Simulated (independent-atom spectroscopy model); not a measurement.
Calculated for a thin film: kinematic factor at the mean atomic weight, Rutherford cross section in the laboratory frame with L'Ecuyer screening, area = atoms × cross section. Energy loss, isotope splitting and nuclear resonances are left out, resolution is ideal, and atoms about as light as the ion give no peak. Conditions: 2 MeV ⁴He ions, scattering angle 170°.

Q: Which composition gives this spectrum?

| energy (keV) | relative intensity |
| --- | --- |
| 725 | 0.30 |
| 1105 | 5.2 |
| 1131 | 8.1 |
| 1668 | 100.0 |

In this model the signal per atom, relative to the largest, is 0.0394 for the peak at 725, 0.113 for the peak at 1105, 0.132 for the peak at 1131, 1.00 for the peak at 1668.

A. SrAl₂Si₂O₈
B. Sr₂Al₂SiO₇
C. Sr₁₀Al₄Si₆O
D. Sr₁₃Al₆Si₈O

A: D. Assignments: 725 O, 1105 Al, 1131 Si, 1668 Sr. Intensity over signal per atom gives O 0.30/0.0394 ≈ 7.7, Al 5.2/0.113 ≈ 46, Si 8.1/0.132 ≈ 62, Sr 100.0/1.00 ≈ 100, in the ratio 1 : 6 : 8 : 13.
